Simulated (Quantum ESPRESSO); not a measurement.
## Band energies of MoSe2 monolayer

```
MoSe2
1.0
    3.26840     0.00000     0.00000
   -1.63420     2.83052     0.00000
    0.00000     0.00000    16.30000
Se Mo
2 1
Direct
  0.00000   0.00000   0.89797
  0.00000   0.00000   0.10203
  0.33333   0.66667   0.00000
```

norm-conserving PBE (stringent potentials; Quantum ESPRESSO, 104 Ry, scalar-relativistic); path ΓMKΓ; energies in eV from the valence-band maximum.

```
k (1/Å)  point  band 27  band 28  band 29  band 30  band 31  band 32  band 33  band 34
-------  -----  -------  -------  -------  -------  -------  -------  -------  -------
0.00         Γ    -2.15    -1.94    -1.12    -1.12    -0.35     2.98     2.98     3.23
0.11              -2.11    -2.06    -1.19    -1.06    -0.36     2.86     3.04     3.05
0.22              -2.33    -2.00    -1.35    -0.97    -0.39     2.61     2.64     3.02
0.33              -2.66    -1.83    -1.59    -0.99    -0.48     2.23     2.44     2.80
0.44              -3.04    -1.85    -1.62    -1.15    -0.64     1.95     2.45     2.56
0.56              -3.45    -2.11    -1.38    -1.37    -0.85     1.85     2.35     2.63
0.67              -3.88    -2.34    -1.60    -1.12    -1.01     1.89     2.17     2.90
0.89              -3.89    -2.68    -1.89    -0.94    -0.73     2.02     2.19     3.43
1.00              -3.90    -2.77    -1.95    -0.80    -0.63     2.01     2.35     3.58
1.11         M    -3.91    -2.80    -1.97    -0.74    -0.60     2.01     2.41     3.63
1.22              -3.90    -2.85    -1.95    -1.09    -0.43     2.02     2.44     3.69
1.32              -3.85    -2.96    -1.94    -1.66    -0.32     2.01     2.53     3.52
1.43              -3.80    -3.05    -2.31    -1.96    -0.25     1.94     2.71     3.12
1.64              -3.88    -3.36    -3.05    -2.14    -0.06     1.65     2.63     3.12
1.75         K    -4.08    -3.44    -3.03    -2.19     0.00     1.58     2.58     3.20
1.85              -3.88    -3.42    -3.06    -2.13    -0.06     1.64     2.61     3.12
1.95              -3.62    -3.30    -3.14    -1.97    -0.21     1.79     2.67     2.88
2.05              -3.56    -3.21    -2.97    -1.75    -0.38     1.91     2.59     2.71
2.15              -3.61    -3.25    -2.57    -1.51    -0.53     1.86     2.40     2.68
2.34              -3.69    -3.10    -1.86    -1.10    -0.71     1.62     2.29     2.45
2.44              -3.33    -2.84    -1.65    -0.96    -0.75     1.68     2.30     2.33
2.54              -3.05    -2.42    -1.63    -0.87    -0.68     1.83     2.27     2.41
2.64              -2.79    -1.98    -1.75    -0.84    -0.54     2.06     2.30     2.61
2.74              -2.52    -1.91    -1.60    -0.88    -0.44     2.37     2.44     2.85
2.84              -2.26    -2.03    -1.33    -0.96    -0.38     2.66     2.74     3.05
3.03         Γ    -2.15    -1.94    -1.12    -1.12    -0.35     2.98     2.98     3.23
```

The PBE gap is direct, 1.58 eV at K. The valence-band maximum lies 5.28 eV below the vacuum level.

Spin-orbit splittings are left out.

Geometry relaxed with PBEsol.
